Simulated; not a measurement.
NbAl₃ in space group I4/mmm (No. 139; Al on 2b, Al on 4d, Nb on 2a) at seven volumes, r²SCAN in a plane-wave PAW code, shape and atoms relaxed at each. One row is withheld.

```tsv
V (Å³/atom)	P (GPa)
14.343	15.48
14.816	?
15.289	4.40
15.761	0.00
16.234	-3.79
16.707	-7.05
17.180	-9.85
```

Question: Fit the shown pressures and predict the withheld one.

Answer: P = (3/2)B₀(x^(7/2) − x^(5/2))[1 + (3/4)(B′ − 4)(x − 1)] with x = (V₀/V)^(2/3). Least squares on the six rows gives V₀ = 15.761 Å³/atom, B₀ = 136 GPa, B′ = 4.01. At V = 14.816, x = 1.0421 and P = 9.52 GPa. The run itself gave 9.52 GPa.

The first step of the workflow began from a Materials Project structure. It is the D0₂₂ (TiAl₃-type) structure, the known ordered form of NbAl₃. Whether it is the stable phase at ambient conditions was not checked. Symmetry was held in the r²SCAN relaxation; of distortions, only those at the zone centre were tested. The run is not spin-polarised.

Potentials: the later of the program's two PAW sets.
